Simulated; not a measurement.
Input:

Input:
```yaml
crystal:
  lattice:
    - [5.1794840191, 0.0, 0.0]
    - [-2.5897420095, 4.485564739, 0.0]
    - [0.0, 0.0, 4.1871453785]
  atoms:
    - { symbol: Ga, position: [0.3333333333, 0.6666666667, 0.75] }
    - { symbol: Ga, position: [0.6666666667, 0.3333333333, 0.25] }
    - { symbol: Cu, position: [0.1652706481, 0.3305412961, 0.25] }
    - { symbol: Cu, position: [0.8347293519, 0.6694587039, 0.75] }
    - { symbol: Cu, position: [0.8347293519, 0.1652706481, 0.75] }
    - { symbol: Cu, position: [0.1652706481, 0.8347293519, 0.25] }
    - { symbol: Cu, position: [0.6694587039, 0.8347293519, 0.25] }
    - { symbol: Cu, position: [0.3305412961, 0.1652706481, 0.75] }
kpoints:
  mp_grid: { grid: [9, 9, 10] }
hamiltonian:
  xc: r2scan
  pseudopotentials: { paw: { folder: ./paw }, kind: paw }
scf:
  occupations: { method: gaussian, width: 0.1 }
relax:
  f_tol: 0.01
  max_steps: 60
  cell: { stress_tol: 0.015 }
output: { eigenvalues: true }
```

Output (shortened):

```
Pseudopotential: Ga, paw, valence charge 13
Pseudopotential: Cu, paw, valence charge 19
Functional definition: r2SCAN
Crystal: 8 atoms, lattice volume = 97.280 Å³
Basis set: ecut = 500 eV, 2439 PW (Γ), exchange–correlation on 160×160×128 points (64 copies of the dense FFT grid, shifted against one another)
Bands: 84, of which v1, the nominal top of the filled ones, is band 70 counted from 1 (69 counted from 0)
Symmetry: 24 space group operations
Space group: P63/mmc (ITA 194), of the structure as read, at distance tolerance 4.6e-5 Å
k-points: 72 of 810
SCF iter   1: F=—  HF=-47373.565775 eV  |F-HF|=—  |Δ(HF+E_count)|=         —  Δρ=2.21e-1  dr2=3.13e1  dr2_τ=4.20e-2  ethr=3.10e-3  ⟨swp⟩=5.0  Hψ=18925  notcnv=0  defer=56
preconditioner: auto → Kerker (q_TF=auto, 2.899 Å⁻¹)
SCF iter   2: F=—  HF=-47370.635365 eV  |F-HF|=—  |Δ(HF+E_count)|=    2.93e0  Δρ=8.54e-2  dr2=2.36e0  dr2_τ=3.10e-1  ethr=3.10e-3  ⟨swp⟩=3.1  Hψ=13074  notcnv=0  defer=452
SCF iter   3: F=—  HF=-47369.017173 eV  |F-HF|=—  |Δ(HF+E_count)|=    1.62e0  Δρ=5.40e-2  dr2=2.41e0  dr2_τ=3.78e-2  ethr=1.69e-3  ⟨swp⟩=2.0  Hψ=12561  notcnv=0  defer=473
SCF iter   4: F=—  HF=-47368.738878 eV  |F-HF|=—  |Δ(HF+E_count)|=   2.78e-1  Δρ=1.76e-2  dr2=2.86e-1  dr2_τ=6.89e-3  ethr=1.69e-3  ⟨swp⟩=2.0  Hψ=7490  notcnv=0  defer=473
SCF iter   5: F=—  HF=-47368.898149 eV  |F-HF|=—  |Δ(HF+E_count)|=   1.59e-1  Δρ=5.58e-3  dr2=2.16e-2  dr2_τ=5.18e-4  ethr=2.05e-4  ⟨swp⟩=2.0  Hψ=8678  notcnv=0  defer=473
SCF iter   6: F=—  HF=-47368.901675 eV  |F-HF|=—  |Δ(HF+E_count)|=   3.53e-3  Δρ=1.45e-3  dr2=1.55e-3  dr2_τ=3.99e-5  ethr=1.54e-5  ⟨swp⟩=2.0  Hψ=9952  notcnv=0  defer=473
SCF iter   7: F=—  HF=-47368.902386 eV  |F-HF|=—  |Δ(HF+E_count)|=   7.11e-4  Δρ=8.22e-4  dr2=3.59e-4  dr2_τ=7.55e-6  ethr=1.11e-6  ⟨swp⟩=2.1  Hψ=7702  notcnv=0  defer=473
SCF iter   8: F=—  HF=-47368.902801 eV  |F-HF|=—  |Δ(HF+E_count)|=   4.15e-4  Δρ=1.84e-4  dr2=3.51e-5  dr2_τ=6.22e-7  ethr=2.57e-7  ⟨swp⟩=2.0  Hψ=8894  notcnv=0  defer=473
SCF iter  11: F=-47368.902825 eV  HF=-47368.902825 eV  |F-HF|=2.35e-9  |Δ(HF+E_count)|=   2.44e-8  Δρ=2.32e-6  dr2=5.11e-9  dr2_τ=2.08e-10  ethr=7.14e-11  ⟨swp⟩=8.8  Hψ=24640  notcnv=0
SCF 1 converged in 11 iterations: F = -47368.902825 eV  dr2 = 5.11e-9
relax step   1: F+E_penalty+E_count = -47368.90282537 eV  Δ(F+E_penalty+E_count) = +0.000e0 eV  max|allowed force component| = 9.463e-4 eV/Å  Δτ_max = 0.0000 Å  P = -0.030 GPa  Ω = 97.280 Å³  (11 SCF iters, dr2 threshold 1.00e-7 eV, accepted)
Crystal: 8 atoms, lattice volume = 97.266 Å³
iter 1 solved again at ethr=2.73e-9 eV; its pass at ethr=3.10e-3 eV (dr2=3.82e-6 eV) is discarded
SCF iter   1: F=—  HF=-47368.902860 eV  |F-HF|=—  |Δ(HF+E_count)|=         —  Δρ=7.54e-5  dr2=3.35e-6  dr2_τ=1.37e-5  ethr=2.73e-9  ⟨swp⟩=2.1  Hψ=22065  notcnv=0
preconditioner: auto → Kerker (q_TF=auto, 2.899 Å⁻¹)
SCF iter   2: F=—  HF=-47368.902880 eV  |F-HF|=—  |Δ(HF+E_count)|=   1.98e-5  Δρ=3.70e-5  dr2=5.28e-7  dr2_τ=3.51e-8  ethr=2.39e-9  ⟨swp⟩=2.0  Hψ=11113  notcnv=0
SCF iter   3: F=—  HF=-47368.902880 eV  |F-HF|=—  |Δ(HF+E_count)|=   1.19e-7  Δρ=1.70e-5  dr2=1.76e-7  dr2_τ=7.20e-9  ethr=3.77e-10  ⟨swp⟩=2.0  Hψ=10521  notcnv=0
SCF iter   4: F=-47368.902880 eV  HF=-47368.902880 eV  |F-HF|=2.91e-8  |Δ(HF+E_count)|=   3.33e-8  Δρ=8.37e-6  dr2=4.14e-8  dr2_τ=9.54e-10  ethr=3.08e-11  ⟨swp⟩=2.9  Hψ=18604  notcnv=0
SCF 2 converged in 4 iterations: F = -47368.902880 eV  dr2 = 4.14e-8
relax step   2: F+E_penalty+E_count = -47368.90288004 eV  Δ(F+E_penalty+E_count) = -5.467e-5 eV  max|allowed force component| = 6.069e-4 eV/Å  Δτ_max = 0.0000 Å  P = -0.012 GPa  Ω = 97.266 Å³  energy of the carried Pulay correction = +6.581e-6 eV  (4 SCF …
Crystal: 8 atoms, lattice volume = 97.267 Å³
iter 1 solved again at ethr=3.38e-9 eV; its pass at ethr=3.10e-3 eV (dr2=4.74e-6 eV) is discarded
SCF iter   1: F=—  HF=-47368.902851 eV  |F-HF|=—  |Δ(HF+E_count)|=         —  Δρ=8.69e-5  dr2=4.22e-6  dr2_τ=4.16e-5  ethr=3.38e-9  ⟨swp⟩=3.1  Hψ=26343  notcnv=0
preconditioner: auto → Kerker (q_TF=auto, 2.899 Å⁻¹)
SCF iter   2: F=—  HF=-47368.902911 eV  |F-HF|=—  |Δ(HF+E_count)|=   5.94e-5  Δρ=3.43e-5  dr2=4.72e-7  dr2_τ=4.52e-8  ethr=3.01e-9  ⟨swp⟩=2.0  Hψ=11114  notcnv=0
SCF iter   3: F=—  HF=-47368.902911 eV  |F-HF|=—  |Δ(HF+E_count)|=   3.90e-7  Δρ=1.73e-5  dr2=1.74e-7  dr2_τ=3.71e-9  ethr=3.37e-10  ⟨swp⟩=2.0  Hψ=8432  notcnv=0
SCF iter   4: F=—  HF=-47368.902911 eV  |F-HF|=—  |Δ(HF+E_count)|=   1.74e-7  Δρ=1.23e-5  dr2=9.53e-8  dr2_τ=1.66e-9  ethr=1.24e-10  ⟨swp⟩=2.0  Hψ=8720  notcnv=0
SCF iter   5: F=-47368.902911 eV  HF=-47368.902911 eV  |F-HF|=1.31e-10  |Δ(HF+E_count)|=   1.50e-8  Δρ=4.32e-6  dr2=1.69e-8  dr2_τ=1.66e-10  ethr=1.49e-11  ⟨swp⟩=3.0  Hψ=20479  notcnv=0
SCF 3 converged in 5 iterations: F = -47368.902911 eV  dr2 = 1.69e-8
relax step   3: F+E_penalty+E_count = -47368.90291109 eV  Δ(F+E_penalty+E_count) = -3.105e-5 eV  max|allowed force component| = 2.106e-5 eV/Å  Δτ_max = 0.0000 Å  P = -0.015 GPa  Ω = 97.267 Å³  energy of the carried Pulay correction = +5.724e-6 eV  (5 SCF …
Crystal: 8 atoms, lattice volume = 97.256 Å³
iter 1 solved again at ethr=1.09e-9 eV; its pass at ethr=3.10e-3 eV (dr2=1.52e-6 eV) is discarded
SCF iter   1: F=—  HF=-47368.902916 eV  |F-HF|=—  |Δ(HF+E_count)|=         —  Δρ=4.71e-5  dr2=1.36e-6  dr2_τ=6.47e-7  ethr=1.09e-9  ⟨swp⟩=2.0  Hψ=20986  notcnv=0
preconditioner: auto → Kerker (q_TF=auto, 2.899 Å⁻¹)
SCF iter   2: F=—  HF=-47368.902917 eV  |F-HF|=—  |Δ(HF+E_count)|=   1.11e-6  Δρ=2.89e-5  dr2=3.33e-7  dr2_τ=1.46e-8  ethr=9.69e-10  ⟨swp⟩=2.0  Hψ=9970  notcnv=0
SCF iter   3: F=—  HF=-47368.902917 eV  |F-HF|=—  |Δ(HF+E_count)|=   1.31e-7  Δρ=5.14e-6  dr2=2.50e-8  dr2_τ=7.98e-10  ethr=2.38e-10  ⟨swp⟩=2.0  Hψ=8546  notcnv=0
SCF iter   4: F=—  HF=-47368.902917 eV  |F-HF|=—  |Δ(HF+E_count)|=   5.21e-9  Δρ=3.27e-6  dr2=7.23e-9  dr2_τ=1.40e-10  ethr=1.78e-11  ⟨swp⟩=2.0  Hψ=8401  notcnv=0
SCF iter   5: F=—  HF=-47368.902917 eV  |F-HF|=—  |Δ(HF+E_count)|=   1.20e-8  Δρ=4.83e-6  dr2=1.03e-8  dr2_τ=2.28e-11  ethr=5.17e-12  ⟨swp⟩=2.0  Hψ=8651  notcnv=0
SCF iter   6: F=—  HF=-47368.902917 eV  |F-HF|=—  |Δ(HF+E_count)|=  3.49e-10  Δρ=1.89e-6  dr2=1.82e-9  dr2_τ=1.05e-11  ethr=5.17e-12  ⟨swp⟩=2.3  Hψ=8999  notcnv=0
SCF iter   7: F=-47368.902917 eV  HF=-47368.902917 eV  |F-HF|=2.11e-10  |Δ(HF+E_count)|=  2.26e-10  Δρ=6.38e-7  dr2=2.42e-10  dr2_τ=2.64e-12  ethr=1.00e-12  ⟨swp⟩=3.8  Hψ=16868  notcnv=0
SCF 4 converged in 7 iterations: F = -47368.902917 eV  dr2 = 2.42e-10
relax step   4: F+E_penalty+E_count = -47368.90291703 eV  Δ(F+E_penalty+E_count) = -5.942e-6 eV  max|allowed force component| = 4.159e-5 eV/Å  Δτ_max = 0.0000 Å  P = +0.001 GPa  Ω = 97.256 Å³  energy of the carried Pulay correction = +1.120e-5 eV  (7 SCF …
Crystal: 8 atoms, lattice volume = 97.256 Å³
iter 1 solved again at ethr=9.02e-10 eV; its pass at ethr=3.10e-3 eV (dr2=1.26e-6 eV) is discarded
SCF iter   1: F=—  HF=-47368.902907 eV  |F-HF|=—  |Δ(HF+E_count)|=         —  Δρ=3.42e-6  dr2=1.80e-9  dr2_τ=4.50e-9  ethr=9.02e-10  ⟨swp⟩=4.0  Hψ=41372  notcnv=0
preconditioner: auto → Kerker (q_TF=auto, 2.899 Å⁻¹)
SCF iter   2: F=—  HF=-47368.902907 eV  |F-HF|=—  |Δ(HF+E_count)|=   1.48e-7  Δρ=2.39e-6  dr2=1.69e-9  dr2_τ=1.52e-10  ethr=1.29e-12  ⟨swp⟩=2.0  Hψ=11103  notcnv=0
SCF iter   3: F=—  HF=-47368.902907 eV  |F-HF|=—  |Δ(HF+E_count)|=  8.00e-11  Δρ=9.87e-7  dr2=2.24e-10  dr2_τ=4.29e-11  ethr=1.21e-12  ⟨swp⟩=2.0  Hψ=8433  notcnv=0
SCF iter   4: F=—  HF=-47368.902907 eV  |F-HF|=—  |Δ(HF+E_count)|=  8.00e-11  Δρ=1.40e-7  dr2=1.80e-11  dr2_τ=1.87e-12  ethr=1.00e-12  ⟨swp⟩=2.0  Hψ=7678  notcnv=0
SCF iter   5: F=—  HF=-47368.902907 eV  |F-HF|=—  |Δ(HF+E_count)|=  1.46e-11  Δρ=7.30e-8  dr2=3.16e-12  dr2_τ=1.81e-13  ethr=1.00e-12  ⟨swp⟩=5.2  Hψ=22461  notcnv=0
SCF iter   6: F=-47368.902907 eV  HF=-47368.902907 eV  |F-HF|=7.28e-12  |Δ(HF+E_count)|=    0.00e0  Δρ=5.96e-8  dr2=1.88e-12  dr2_τ=9.69e-14  ethr=1.00e-12  ⟨swp⟩=4.0  Hψ=21497  notcnv=0
SCF 5 converged in 6 iterations: F = -47368.902907 eV  dr2 = 1.88e-12
relax step   5: F+E_penalty+E_count = -47368.90290715 eV  Δ(F+E_penalty+E_count) = +9.881e-6 eV  max|allowed force component| = 4.453e-5 eV/Å  Δτ_max = 0.0000 Å  P = +0.001 GPa  Ω = 97.256 Å³  stress off target by 1.72e-3 GPa  SCF on the basis re-selected at …
basis re-selected at this cell: Δ(F+E_penalty+E_count) = +9.881e-6 eV, ΔP =  0.000 GPa vs the last step
the relaxation is at rest under the 24 symmetry operations that the run kept from its start: a minimum is not shown …
SCF converged after 6 iterations
Stability not checked: this state was not tested for a lower state beside it, because too few of the mixer's solves of this state at the end of the SCF gave a …
Free energy (F): -47368.902907 eV
Harris-Foulkes:  -47368.902907 eV  (|F-HF|=7.28e-12)
Internal energy: -47368.892017 eV  (E = F + TS)
E sigma→0 (E₀):  -47368.897462 eV
Entropy (-TS):   -0.010890 eV (-1.361 meV/atom)
Fermi energy:    16.044807 eV
--- Per-component energies (eV) ---
  E_band       = -2350.704980
  E_kinetic    = 1787.240643
  E_local      = -29812.318360  (includes V_loc(G=0)·N_el)
  E_nonlocal   = 5204.219530
  E_hartree    = 13326.295384
  E_xc         = -492.403384
  E_vxc        = -666.763776  (∫ρ·V_xc dr)
  E_paw        = -15001.573804  (= ΣΔE_a)
  E_vpaw       = -5557.638094  (= ΣTr[D̂ρ^β])
  E_aug_tail   = 0.002504  (compensation charges beyond the density's cutoff)
  E_vtau       = 41.961931  (kinetic-family band-sum trace: ∫τ·v_τ [+ j·A + Jᵃ·Aᵃ] dr)
  E_ewald      = -22377.241759
  E_core_change = -3.112771  (= ΣΔE_core)
  E_smearing   = -0.010890  (= −TS)
  E_closure    =  0.000000  (closes the sum)
  Σ components = -47368.902907   (vs F -47368.902907, Δ=0.00e0)
  [band-id]    e_kinetic+e_local+e_nonlocal+2·e_hartree+e_vxc+e_vpaw+e_augmentation_tail+e_vtau = -2350.704854   (vs E_band -2350.704980, Δ=1.25e-4)
--- Forces (eV/Å), atoms counted from 1 ---
  atom   1  Ga     0.00000000     0.00000000     0.00000000
  atom   2  Ga     0.00000000     0.00000000     0.00000000
  atom   3  Cu     0.00000000     0.00004453     0.00000000
  atom   4  Cu     0.00000000    -0.00004453     0.00000000
  atom   5  Cu    -0.00003856     0.00002226     0.00000000
  atom   6  Cu     0.00003856    -0.00002226     0.00000000
  atom   7  Cu    -0.00003856    -0.00002226     0.00000000
  atom   8  Cu     0.00003856     0.00002226     0.00000000
  max |Σ_I F_I| component: 4.62e-18 eV/Å
--- Stress (GPa, compression-positive) ---
        0.000533       0.000000       0.000000
        0.000000       0.000533       0.000000
        0.000000       0.000000       0.001725
  P = ⅓ Tr σ = 0.0009 GPa (0.009 kbar)
--- Band table (eV; the first three rows and the last of 72) ---
  k-point 0: bands = ["-100.8233", "-100.8143", "-100.8143", "-100.8135", "-100.8094", "-100.8094", "-56.6855", "-56.6740", "-56.6740", "-56.6652", "-56.6652", "-56.6609", "-56.6609", "-56.6572", "-56.6539", "-56.6421", "-56.6292", "-56.6264", "-56.6264", …
  k-point 1: bands = ["-100.8231", "-100.8141", "-100.8141", "-100.8137", "-100.8095", "-100.8095", "-56.6842", "-56.6766", "-56.6766", "-56.6666", "-56.6666", "-56.6573", "-56.6573", "-56.6573", "-56.6533", "-56.6421", "-56.6298", "-56.6260", "-56.6260", …
  k-point 2: bands = ["-100.8224", "-100.8144", "-100.8138", "-100.8138", "-100.8098", "-100.8098", "-56.6806", "-56.6804", "-56.6804", "-56.6702", "-56.6702", "-56.6577", "-56.6515", "-56.6503", "-56.6503", "-56.6417", "-56.6316", "-56.6254", "-56.6254", …
  k-point 71: bands = ["-100.8155", "-100.8155", "-100.8147", "-100.8147", "-100.8118", "-100.8118", "-56.6798", "-56.6798", "-56.6734", "-56.6734", "-56.6568", "-56.6568", "-56.6507", "-56.6507", "-56.6333", "-56.6333", "-56.6274", "-56.6274", "-56.6157", …
--- Relaxed structure (4 steps of the walk, 4 accepted, 1 SCFs on fresh bases) ---
  F+E_penalty+E_count = -47368.90290715 eV   max|allowed force component| = 4.453e-5 eV/Å   (the final SCF, on the basis selected at the relaxed cell)
  cell:  # Å, volume = 97.2564 Å³
    - [5.176303351304033, -2.8849882217044224e-11, 0.0]
    - [-2.588151675627032, 4.482810199938243, 0.0]
    - [0.0, 0.0, 4.191293872016999]
  atoms:
    - { symbol: Ga, position: [0.3333333333333333, 0.6666666666666666, 0.7499999999999999] }
    - { symbol: Ga, position: [0.6666666666666667, 0.33333333333333326, 0.24999999999999997] }
    - { symbol: Cu, position: [0.16526704527454078, 0.33053409054908145, 0.24999999999999997] }
    - { symbol: Cu, position: [0.8347329547254592, 0.6694659094509183, 0.7499999999999999] }
    - { symbol: Cu, position: [0.8347329547254594, 0.16526704527454075, 0.7499999999999999] }
    - { symbol: Cu, position: [0.16526704527454072, 0.834732954725459, 0.24999999999999997] }
    - { symbol: Cu, position: [0.6694659094509184, 0.8347329547254592, 0.24999999999999997] }
    - { symbol: Cu, position: [0.33053409054908156, 0.16526704527454072, 0.7499999999999999] }
```

Cost: roughly 7 core-minutes on shared cores.

Space group P6_3/mmc. The workflow started from a Materials Project entry (that database holds measured and hypothetical structures alike); the Crystallography Open Database copy checked does not list it. With Ga and Cu taken as one species the structure is nearly plain hcp, with the same space group type but a smaller repeat cell, so it may be an ordered model of a mixed-site phase. Whether it is the stable phase at ambient conditions was not checked. The r²SCAN relaxation kept the symmetry of its start; its stability against distortions is not shown here. The run is not spin-polarised. Spin–orbit coupling is left out wherever it is not named.

Potentials: the earlier of the program's two PAW sets. The files were generated under PBE; for other functionals the program regenerates the frozen cores, and for LDA and PBEsol the local potential too.

The program is a plane-wave DFT code.
